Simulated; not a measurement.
AgI (rock salt, Fm-3m), plane-wave PAW PBEsol: ε∞ = 8.28, cell volume 53.60 Å³. Infrared-active transverse modes:

| ω_TO (cm⁻¹) | oscillator strength S_xx (e²/amu) |
|---|---|
| 67.1 | 0.04695 |

Q: Compute the static dielectric constant.

A: Each mode adds (4.921e7/V) S/ω²: 9.58. So ε0 = 17.9.

Q: What LO frequency does the Lyddane–Sachs–Teller relation give?

A: ω_LO = ω_TO √(ε0/ε∞) = 99 cm⁻¹.

This is a known high-pressure phase of the composition, computed here at zero pressure and temperature. Symmetry was held in the PBEsol relaxation; phonons on a q-mesh show weakly imaginary modes. No spin polarisation was allowed. Scalar-relativistic: spin–orbit coupling is off unless named, which matters more the heavier the elements.

Potentials: the later of the program's two PAW sets.
